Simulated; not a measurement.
A starting guess for Cu$_{3}$Au:

```
CELL_PARAMETERS angstrom
      3.74020     0.00000     0.00000
      0.00000     3.74020     0.00000
      0.00000     0.00000     3.74020
ATOMIC_POSITIONS crystal
  Cu 0.00000 0.50000 0.50000
  Cu 0.50000 0.50000 0.00000
  Cu 0.50000 0.00000 0.50000
  Au 0.00000 0.00000 0.00000
```

### Question
What pressure does plane-wave PAW PBE find here?

### Answer
5.0 GPa.

### Question
Cell and atoms are relaxed under the start's symmetry. What changes?

### Answer
The volume grows by 3.3 % and the energy changes by -7 meV/atom; space group Pm-3m. Structure at the end of this first relaxation, on a coarse k-mesh:
```
CELL_PARAMETERS angstrom
      3.78065     0.00000     0.00000
      0.00000     3.78065     0.00000
      0.00000     0.00000     3.78065
ATOMIC_POSITIONS crystal
  Cu 0.00000 0.50000 0.50000
  Cu 0.50000 0.50000 0.00000
  Cu 0.50000 0.00000 0.50000
  Au 0.00000 0.00000 0.00000
```

Symmetry was held in the PBE relaxation. The run is not spin-polarised. Scalar-relativistic: spin–orbit coupling is off unless named, which matters more the heavier the elements.

Potentials: the later of the program's two PAW sets.
